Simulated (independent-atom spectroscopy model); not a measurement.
**X-ray reflectivity of MgF₂ / Si**

Calculated: specular X-ray reflectivity by Parratt recursion with Névot-Croce roughness and Henke factors; no beam divergence or background; θ is the grazing angle of incidence, not 2θ. Photon energy 8047.8 eV; layers from the top.

```
layer  density (g/cm³)  thickness (nm)  roughness of its top (nm)
 MgF₂             2.98            21.7                       0.82
   Si             2.33       substrate                       0.72
```

```
θ (°)  log₁₀ R
  0.1     0.00
 0.15    -0.01
  0.2    -0.01
 0.25    -0.25
  0.3    -1.26
 0.35    -1.59
  0.4    -1.75
 0.45    -2.31
  0.5    -2.54
 0.55    -2.51
  0.6    -2.79
 0.65    -3.25
  0.7    -3.23
 0.75    -3.23
  0.8    -3.54
 0.85    -3.93
  0.9    -3.84
 0.95    -3.86
    1    -4.19
 1.05    -4.54
  1.1    -4.42
 1.15    -4.44
  1.2    -4.78
 1.25    -5.14
  1.3    -4.99
 1.35    -5.01
  1.4    -5.36
 1.45    -5.74
  1.5    -5.57
 1.55    -5.58
  1.6    -5.95
 1.65    -6.37
  1.7    -6.16
 1.75    -6.16
  1.8    -6.54
 1.85    -7.03
  1.9    -6.78
 1.95    -6.77
    2    -7.16
 2.05    -7.73
```

The reflectivity stays below one half from 0.3° on. Away from its ends the grid shows 7 minima deeper than 0.02 in log₁₀ R, and log₁₀ R is -7.7 at 2.05°.
